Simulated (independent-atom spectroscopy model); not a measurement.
**X-ray fluorescence of Li₃TaO₄**

Material: Li₃TaO₄, density 5.937 g/cm³ (from a DFT-relaxed cell). Calculated with the Sherman equation for a thick sample under monochromatic light: primary fluorescence only, ideal detector. Only a fixed set of main lines is modelled (Kα, Kβ; from Sc Lℓ, Lη, Lα, Lβ1-4,6,15, Lγ1-3; from Gd Mα and Mβ, which are rough), and Siegbahn partners within 80 eV are merged at their weighted mean. Lines under 1 keV or 0.3 % are left out.

Conditions: 17.479 keV photons, incidence 90°, take-off 30° from the surface.

```tsv
energy (keV)	assignment	relative intensity	depth (μm)
1.709	Ta Mα1,2	2.3	0.76
1.766	Ta Mβ	0.50	0.49
7.173	Ta Lℓ	3.6	4.6
8.140	Ta Lα1,2	100.0	6.0
8.428	Ta Lη	1.8	6.4
9.213	Ta Lβ4	12.8	7.6
9.316	Ta Lβ6	1.4	7.8
9.343	Ta Lβ1	81.5	7.8
9.488	Ta Lβ3	17.2	8.0
9.651	Ta Lβ2,15	24.2	8.3
10.895	Ta Lγ1	10.0	5.2
11.251	Ta Lγ2,3	4.2	4.3
```

The depth is the 1/e sampling depth of each line in this geometry.

No peak is listed for Li, O: its lines are not excited, lie outside the range or fall under the cut.
